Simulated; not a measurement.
SrZn₂Sb₂:
```cif
data_Sb2SrZn2
_chemical_formula_sum 'Sr1 Zn2 Sb2'
_space_group_name_H-M_alt 'P-3m1'
_space_group_IT_number 164
_space_group_name_Hall '-P 3 2"'
_cell_length_a 4.55538
_cell_length_b 4.55538
_cell_length_c 7.75618
_cell_angle_alpha 90.000
_cell_angle_beta 90.000
_cell_angle_gamma 120.000
loop_
_atom_site_label
_atom_site_type_symbol
_atom_site_symmetry_multiplicity
_atom_site_Wyckoff_symbol
_atom_site_fract_x
_atom_site_fract_y
_atom_site_fract_z
_atom_site_occupancy
Sr1 Sr 1 a 0.00000 0.00000 0.00000 1
Zn1 Zn 2 d 0.66667 0.33333 0.36546 1
Sb1 Sb 2 d 0.33333 0.66667 0.27041 1
```

Relaxed at zero pressure with the unnamed program at the PBE level (PAW).

**Question.** The volume is lowered by 9 % and shape and atoms relax at that volume. What pressure results, and how do the axes share the change?

**Answer.** 4.9 GPa; a -2.7 %, b -2.7 %, c -3.8 %; the energy rises by 35 meV/atom.

**Question.** Give the new structure.

**Answer.** 
Space group P-3m1 (No. 164); a = 4.4315 Å, b = 4.4315 Å, c = 7.4581 Å, α = 90.00°, β = 90.00°, γ = 120.00°

```tsv
atom	site	symmetry	x	y	z
Sr	1a	-3m.	0.0000	0.0000	0.0000
Zn	2d	3m.	0.6667	0.3333	0.3657
Sb	2d	3m.	0.3333	0.6667	0.2656
```

The phase is kept; no other phase was compared at this pressure.

The workflow started from a Materials Project entry (that database holds measured and hypothetical structures alike); the Crystallography Open Database files this formula in space group No. 164, but the cells were not matched. Whether it is the stable phase at ambient conditions was not checked. Symmetry was held in the PBE relaxation; of distortions, only those at the zone centre were tested. Spin–orbit coupling is left out wherever it is not named.

Potentials: the later of the program's two PAW sets.
